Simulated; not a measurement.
**Relaxation of GaOs**

Theory: DFT PBE, scalar-relativistic, plane waves, PAW. Settings: 420 eV cutoff, 18×18×10 k-mesh, Gaussian smearing of 0.10 eV, no spin polarisation.

What was changed in ZnIr: Ir → Os, Zn → Ga on all its sites, cell and atoms relaxed.

Spin–orbit coupling is left out, which can shift energies with elements as heavy as these.

Input:

```yaml
crystal:
  lattice:
    - [2.8162384978, 0.0, 0.0]
    - [-1.4081192489, 2.4389340822, 0.0]
    - [0.0, 0.0, 4.2374692691]
  atoms:
    - { symbol: Ga, position: [0.6666666667, 0.3333333333, 0.5] }
    - { symbol: Os, position: [0.0, 0.0, 0.0] }
basis:
  ecutwfc: 420
kpoints:
  mp_grid: { grid: [18, 18, 10] }
hamiltonian:
  xc: pbe
scf:
  occupations: { method: gaussian, width: 0.1 }
output:
  forces: true
  stress: true
  eigenvalues: true
relax:
  adjacent_minimum: "off"
  f_tol: 0.01
  max_steps: 60
  cell: { stress_tol: 0.1 }
```

F is the free energy. Steps run on the plane waves of an earlier cell, but the last one, and at times one on the way, on a freshly chosen basis, so a repeated geometry can differ a little in energy.

Steps:

```csv
step,F − F(1) (eV),largest force component (eV/Å),V (Å³/atom),P (GPa)
1,0.0000,0.000,14.553,-0.35
2,-0.0916,0.000,14.714,-2.13
3,-0.0902,0.000,14.395,3.16
4,-0.0943,0.000,14.587,-0.07
5,-0.0944,0.000,14.587,-0.07
```

Relaxed structure:

```yaml
crystal:
  lattice:
    - [2.89993, 0.00000, 0.00000]
    - [-1.44997, 2.51142, 0.00000]
    - [0.00000, 0.00000, 4.00582]
  atoms:
    - { symbol: Ga, position: [0.66667, 0.33333, 0.50000] }
    - { symbol: Os, position: [0.00000, 0.00000, 0.00000] }
```

It takes space group P-6m2 (No. 187, hexagonal). The conventional cell has a = 2.900 Å, b = 2.900 Å, c = 4.006 Å, α = 90.00°, β = 90.00°, γ = 120.00°. Ga (site symmetry -6m2) is surrounded by 6 Os at 2.61 Å and 6 Ga at 2.90 Å. Around Os (site symmetry -6m2) lie 6 Ga at 2.61 Å and 6 Os at 2.90 Å.

The run converged. The run took roughly 27 core-seconds.